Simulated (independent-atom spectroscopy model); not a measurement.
**X-ray reflectivity of MoS₂ / Si**

Model calculation of the specular X-ray reflectivity by Parratt recursion with Névot-Croce roughness and Henke factors; no beam divergence or background; θ is the grazing angle of incidence, not 2θ. Photon energy 8047.8 eV; layers from the top.

```
layer  density (g/cm³)  thickness (nm)  roughness of its top (nm)
 MoS₂             4.53            3.59                       0.48
   Si             2.33       substrate                       0.51
```

(θ (°), log₁₀ R): (0.100, -0.02), (0.150, -0.03), (0.200, -0.05), (0.250, -0.60), (0.300, -0.96), (0.350, -1.21), (0.400, -1.41), (0.450, -1.58), (0.500, -1.75), (0.550, -1.90), (0.600, -2.06), (0.650, -2.21), (0.700, -2.37), (0.750, -2.52), (0.800, -2.69), (0.850, -2.86), (0.900, -3.04), (0.950, -3.23), (1.000, -3.43), (1.050, -3.64), (1.100, -3.86), (1.150, -4.08), (1.200, -4.29), (1.250, -4.45), (1.300, -4.54), (1.350, -4.56), (1.400, -4.54), (1.450, -4.52), (1.500, -4.50), (1.550, -4.50), (1.600, -4.51), (1.650, -4.53), (1.700, -4.57), (1.750, -4.62), (1.800, -4.68), (1.850, -4.76), (1.900, -4.84), (1.950, -4.94), (2.000, -5.05), (2.050, -5.17), (2.100, -5.30), (2.150, -5.45), (2.200, -5.61), (2.250, -5.78), (2.300, -5.96), (2.350, -6.14), (2.400, -6.31), (2.450, -6.45), (2.500, -6.54), (2.550, -6.59)

The reflectivity stays below one half from 0.25° on. Away from its ends the grid shows 1 minimum deeper than 0.02 in log₁₀ R, and log₁₀ R is -6.6 at 2.55°.
